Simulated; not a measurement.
Values for one crystal, relaxed and computed with an electronic-structure code at the PBEsol level (PAW); other levels are named.

```yaml
volume_per_atom: 19.98 Å³
electronic_character: metallic (no gap)
Bulk modulus (Birch–Murnaghan fit): 140 GPa
Pressure derivative B′: 3.6
Formation energy from the elements (no fitted shifts): 0.20 eV/atom
Density of states at the Fermi level: 0.99 states/eV per atom (mean over ±0.08 eV)
```

Question: Which compound is it?
A) Ta3Sn, Fm-3m (Sn on 4a, Ta on 4b, Ta on 8c)
B) ZrMo, CsCl type
C) ZrTa, Cmcm (Zr on 4c, Ta on 4c)
D) TaAl, CsCl type

Answer: C, ZrTa, Cmcm (Zr on 4c, Ta on 4c)

The start of the workflow was typed in or built on a structure type; neither database checked (COD, Materials Project) lists it. Its standing as an ambient phase is unchecked. Symmetry was held in the PBEsol relaxation; whether a distortion lowers the energy is not shown. No spin polarisation was allowed. Its formation energy is positive at this level, so the cell may be metastable or incomplete. The references are the lowest solids computed at this level, not always the standard phases. Spin–orbit coupling is left out wherever it is not named.

Potentials: the earlier of the program's two PAW sets. The files were generated under PBE; for other functionals the program regenerates the frozen cores, and for LDA and PBEsol the local potential too.
